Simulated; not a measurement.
A run. Input:

Input:
```yaml
crystal:
  lattice:
    - [3.5799797954, 0.0, 0.0]
    - [-1.7899898977, 3.1003534479, 0.0]
    - [0.0, 0.0, 15.5908258541]
  atoms:
    - { symbol: Ga, position: [0.3333333333, 0.6666666667, 0.1718669537] }
    - { symbol: Ga, position: [0.6666666667, 0.3333333333, 0.6718669537] }
    - { symbol: Ga, position: [0.3333333333, 0.6666666667, 0.3281330463] }
    - { symbol: Ga, position: [0.6666666667, 0.3333333333, 0.8281330463] }
    - { symbol: S, position: [0.3333333333, 0.6666666667, 0.6033977269] }
    - { symbol: S, position: [0.6666666667, 0.3333333333, 0.1033977269] }
    - { symbol: S, position: [0.3333333333, 0.6666666667, 0.8966022731] }
    - { symbol: S, position: [0.6666666667, 0.3333333333, 0.3966022731] }
kpoints:
  mp_grid: { grid: [9, 9, 2] }
hamiltonian:
  xc: r2scan
  dispersion: d4
  pseudopotentials: { kind: paw }
scf:
  occupations: { method: fixed }
phonons:
  method: dfpt
  response_accuracy: low
  qmesh: [3, 3, 1]
  interpolated_qmesh: [17, 17, 4]
  dielectric: true
  rigid_motions: translations
  temperatures: { t_max: 1000, t_step: 50 }
  qpath:
    path:
      - [[0.0, 0.0, 0.0], [0.5, 0.0, 0.0], [0.3333333333, 0.3333333333, 0.0], [0.0, 0.0, 0.0], [0.0, 0.0, 0.5], [0.5, 0.0, 0.5], [0.3333333333, 0.3333333333, 0.5], [0.0, 0.0, 0.5]]  # Γ-M-K-Γ-A-L-H-A
      - [[0.5, 0.0, 0.5], [0.5, 0.0, 0.0]]  # L-M
      - [[0.3333333333, 0.3333333333, 0.5], [0.3333333333, 0.3333333333, 0.0]]  # H-K
    npoints: 9
```

Output (shortened):

```
WARN phonons: the dynamical matrix that this run interpolates holds no multipole term above the dipole-dipole one, and a site of this crystal is no centre of …
Pseudopotential: Ga, paw, valence charge 13
Pseudopotential: S, paw, valence charge 6
Functional definition: r2SCAN
Crystal: 8 atoms, lattice volume = 173.046 Å³
Basis set: ecut = 500 eV, 4449 PW (Γ), exchange–correlation on 135×135×600 points (125 copies of the dense FFT grid, shifted against one another)
Bands: 46, of which v1, the nominal top of the filled ones, is band 38 counted from 1 (37 counted from 0)
Symmetry: 24 space group operations
k-points: 50 of 162 (irreducible under 2 space group operations, time reversal used)
SCF 1 converged in 10 iterations: F = -18791.579766 eV  dr2 = 1.24e-12
── the response to a field inside a basis, on 10×10×2 k-points: an SCF that follows is theirs, and a resumed run solves both again ──
Crystal: 8 atoms, lattice volume = 173.046 Å³
Bands: 39, of which v1, the nominal top of the filled ones, is band 38 counted from 1 (37 counted from 0)
k-points: 30 of 200 (irreducible under 8 space group operations)
SCF 1 converged in 6 iterations: F = -18791.112503 eV  dr2 = 4.61e-9
WARN: field response: ε∞ stands inside a basis, on 10×10×2 points …
WARN: on the 17×17×4 q-mesh 1 entry of the irreducible table, 5.190e-3 modes per cell, the lowest at -4.78 cm⁻¹, stands at or below zero and is read as no …
SCF converged after 10 iterations
Free energy (F): -18791.579766 eV
Harris-Foulkes:  -18791.579766 eV  (|F-HF|=3.64e-12)
Internal energy: -18791.579766 eV  (E = F + TS)
E sigma→0 (E₀):  -18791.579766 eV
Fermi energy:    6.053665 eV
--- Per-component energies (eV) ---
  E_band       = -364.081747
  E_kinetic    = 886.585514
  E_local      = -10222.073067  (includes V_loc(G=0)·N_el)
  E_nonlocal   = 1823.408054
  E_hartree    = 4727.810504
  E_xc         = -615.525737
  E_vxc        = -614.735776  (∫ρ·V_xc dr)
  E_paw        = -10455.259476  (= ΣΔE_a)
  E_vpaw       = -1723.121637  (= ΣTr[D̂ρ^β])
  E_aug_tail   = -0.000170  (compensation charges beyond the density's cutoff)
  E_vtau       = 30.234330  (kinetic-family band-sum trace: ∫τ·v_τ [+ j·A + Jᵃ·Aᵃ] dr)
  E_ewald      = -4932.433997
  E_disp       = -1.040045  (pairwise vdW)
  E_core_change = -3.051346  (= ΣΔE_core)
  E_smearing   =  0.000000  (= −TS)
  E_closure    = 0.000000  (closes the sum)
  Σ components = -18791.579766   (vs F -18791.579766, Δ=0.00e0)
--- Band table (eV; the first three rows and the last of 50) ---
  k-point 0: bands = ["-9.4071", "-9.3988", "-9.2426", "-9.2426", "-9.2425", "-9.2425", "-9.1818", "-9.1818", "-9.1817", "-9.1817", "-9.1773", "-9.1435", "-9.1412", "-9.1412", "-9.1411", "-9.1411", "-8.9761", "-8.9761", "-8.9760", "-8.9760", "-8.7653", …
  k-point 1: bands = ["-9.4030", "-9.4030", "-9.2426", "-9.2426", "-9.2426", "-9.2426", "-9.1818", "-9.1818", "-9.1818", "-9.1818", "-9.1615", "-9.1615", "-9.1412", "-9.1412", "-9.1412", "-9.1412", "-8.9760", "-8.9760", "-8.9760", "-8.9760", "-8.7006", …
  k-point 2: bands = ["-9.4309", "-9.4191", "-9.3099", "-9.2900", "-9.2786", "-9.2748", "-9.2379", "-9.2377", "-9.1735", "-9.1734", "-9.1455", "-9.1454", "-9.1380", "-9.1380", "-9.0697", "-9.0619", "-8.9771", "-8.9770", "-8.9619", "-8.9618", "-8.5697", …
  k-point 49: bands = ["-9.5577", "-9.5577", "-9.4872", "-9.4872", "-9.2950", "-9.2950", "-9.2323", "-9.2323", "-9.1583", "-9.1583", "-9.1262", "-9.1262", "-9.1154", "-9.1154", "-9.0310", "-9.0310", "-8.9903", "-8.9903", "-8.8606", "-8.8606", "-7.1546", …
--- Phonons (Γ-DFPT): 4 representative perturbations + reference, on 50 of 162 k-points (Σ response iterations 30) ---
  ASR residual: 6.627e-4 → 0.000e0 eV/Å²; symmetrization residual: 7.622e-5 eV/Å²
  pairwise dispersion correction: d4 (s6 = 1.0, s8 = 0.6018749, s9 = 1.0, a1 = 0.51559235, a2_bohr = 5.77342911), with the weights of each atom's references …
  ASR residual per site (eV/Å²): 6.63e-4 6.63e-4 6.63e-4 6.63e-4 4.59e-4 4.59e-4 4.59e-4 4.59e-4
  Γ frequencies (cm⁻¹): 0.00 0.00 0.00 21.75 21.75 42.29 72.94 72.94 75.35 75.35 182.57 189.98 291.73 291.73 292.58 292.58 296.49 296.49 297.32 297.32 323.22 341.77 364.56 366.28
  ε∞ (high-frequency dielectric tensor):
        6.350243     0.000000     0.000000
        0.000000     6.350243     0.000000
        0.000000     0.000000     4.784371
  ε⁰ (static dielectric tensor: ions relaxed, cell fixed):
        9.348890     0.000000     0.000000
        0.000000     9.348890     0.000000
        0.000000     0.000000     5.245046
  ε⁰ − ε∞ (ionic part):
        2.998647     0.000000     0.000000
        0.000000     2.998647     0.000000
        0.000000     0.000000     0.460675
  softest optical mode at Γ: 21.75 cm⁻¹; the repairs (sum rule, projections) moved no ω² at Γ by more than (4.41 cm⁻¹)²
  Born effective charges Z* (e; rows j = field, columns β = displacement):
    site 0:
         2.25606    0.00000    0.00000
         0.00000    2.25606    0.00000
         0.00000    0.00000    0.96398
    site 1:
         2.25606    0.00000    0.00000
         0.00000    2.25606    0.00000
         0.00000    0.00000    0.96398
    site 2:
         2.25606    0.00000    0.00000
         0.00000    2.25606    0.00000
         0.00000    0.00000    0.96398
    site 3:
         2.25606    0.00000    0.00000
         0.00000    2.25606    0.00000
         0.00000    0.00000    0.96398
    site 4:
        -2.25606    0.00000    0.00000
         0.00000   -2.25606    0.00000
         0.00000    0.00000   -0.96398
    site 5:
        -2.25606    0.00000    0.00000
         0.00000   -2.25606    0.00000
         0.00000    0.00000   -0.96398
    site 6:
        -2.25606    0.00000    0.00000
         0.00000   -2.25606    0.00000
         0.00000    0.00000   -0.96398
    site 7:
        -2.25606    0.00000    0.00000
         0.00000   -2.25606    0.00000
         0.00000    0.00000   -0.96398
  Z* charge neutrality: 3.564e-2 e pre-enforcement
  solved inside a basis spanned on kpoints, on 10×10×2 k-points, its susceptibility summed on 16×16×4: ε∞ is read to err by 4.9e-2, Z* by 2.4e-2 e (field_mesh …
  optical modes at Γ without the LO–TO term, one row a degenerate level:
      ω (cm⁻¹)  modes    IR ((D/Å)²/amu)
         21.75      2             0.0000
         42.29      1             0.0000
         72.94      2             0.0000
         75.35      2             0.0000
        182.57      1             0.0000
        189.98      1             0.0000
        291.73      2             0.0000
        292.58      2             0.0000
        296.49      2            42.7750
        297.32      2             0.0000
        323.22      1             3.9048
        341.77      1             0.0000
        364.56      1             0.0000
        366.28      1             0.0000
  optical modes at Γ + LO–TO along q̂ = [1.0000, 0.0000, 0.0000]:
      ω (cm⁻¹)  modes    IR ((D/Å)²/amu)
         21.75      2             0.0000
         42.29      1             0.0000
         72.94      2             0.0000
         75.35      2             0.0000
        182.57      1             0.0000
        189.98      1             0.0000
        291.73      2             0.0000
        292.58      2             0.0000
        296.49      1            21.3875
        297.32      2             0.0000
        323.22      1             3.9048
        341.77      1             0.0000
        359.75      1            21.3875
        364.56      1             0.0000
        366.28      1             0.0000
  optical modes at Γ + LO–TO along q̂ = [0.0000, 1.0000, 0.0000]:
      ω (cm⁻¹)  modes    IR ((D/Å)²/amu)
         21.75      2             0.0000
         42.29      1             0.0000
         72.94      2             0.0000
         75.35      2             0.0000
        182.57      1             0.0000
        189.98      1             0.0000
        291.73      2             0.0000
        292.58      2             0.0000
        296.49      1            21.3875
        297.32      2             0.0000
        323.22      1             3.9048
        341.77      1             0.0000
        359.75      1            21.3875
        364.56      1             0.0000
        366.28      1             0.0000
  optical modes at Γ + LO–TO along q̂ = [0.0000, 0.0000, 1.0000]:
      ω (cm⁻¹)  modes    IR ((D/Å)²/amu)
         21.75      2             0.0000
         42.29      1             0.0000
         72.94      2             0.0000
         75.35      2             0.0000
        182.57      1             0.0000
        189.98      1             0.0000
        291.73      2             0.0000
        292.58      2             0.0000
        296.49      2            42.7750
        297.32      2             0.0000
        338.43      1             3.9048
        341.77      1             0.0000
        364.56      1             0.0000
        366.28      1             0.0000
  non-analytic LO–TO correction: the dipole-dipole term of the run's Born effective charges and high-frequency dielectric tensor (where they are solved with …
--- Phonons (arbitrary-q DFPT): 3 irreducible q on the 3×3×1 mesh ---
  q = [0.0000, 0.0000, 0.0000] (star 1, of the zone-centre solve; hermiticity 9.75e-6, symmetrization 2.71e-6):  0.00  0.00 0.00 21.75 21.75 42.29 72.94 72.94 75.35 75.35 182.57 189.98 291.73 291.73 292.58 292.58 296.49 296.49 297.32 297.32 323.22 341.77 364.56 366.28
  q = [0.0000, 0.3333, 0.0000] (star 6, 6 solved perturbations on 90 of 162 k-point pairs; hermiticity 4.75e-5, symmetrization 5.70e-13): 76.31 78.23 80.63 82.96 108.60 111.88 112.82 115.36 160.30 165.04 206.31 209.38 291.95 295.42 295.78 298.13 300.08 302.35 …
  q = [0.3333, 0.3333, 0.0000] (star 2, 4 solved perturbations in 256 linear systems a pass and spin channel, the states on 90 of 162 k-point pairs; hermiticity 1.01e-5, symmetrization 1.43e-7): 86.83 86.83 90.86 90.86 136.53 137.27 156.88 157.11 166.40 …
  sum rule: each row above includes the acoustic sum rule's correction from the zone centre's row sums; it moved no ω² by more than (1.97 cm⁻¹)²
  mesh force constants: q→R imaginary residual 1.19e-16; ASR residual 6.627e-4 → 0.000e0 eV/Å²; symmetrization residual 8.882e-15 eV/Å²
  interpolated dispersion: 85 rows × 24 modes
  density of states and harmonic sums: on the 17×17×4 q-mesh, interpolated from the force constants of a 3×3×1 supercell (with the dipole–dipole term)
  largest difference from the sums on the solved wave vectors: F 7.17e-2 eV, S 9.98e-5 and C_V 2.80e-5 eV/K
  zero-point energy: 0.332415 eV/cell   skipped modes (ω ≤ 0): 4, of them read as no rigid motion or as one in doubt …
```

Cost: very roughly 70 core-minutes on shared cores.

Space group P6_3/mmc. Symmetry was held in the r²SCAN+D4 relaxation. Scalar-relativistic: spin–orbit coupling is off unless named, which matters more the heavier the elements.

Potentials: the later of the program's two PAW sets.

The program is a plane-wave DFT code.
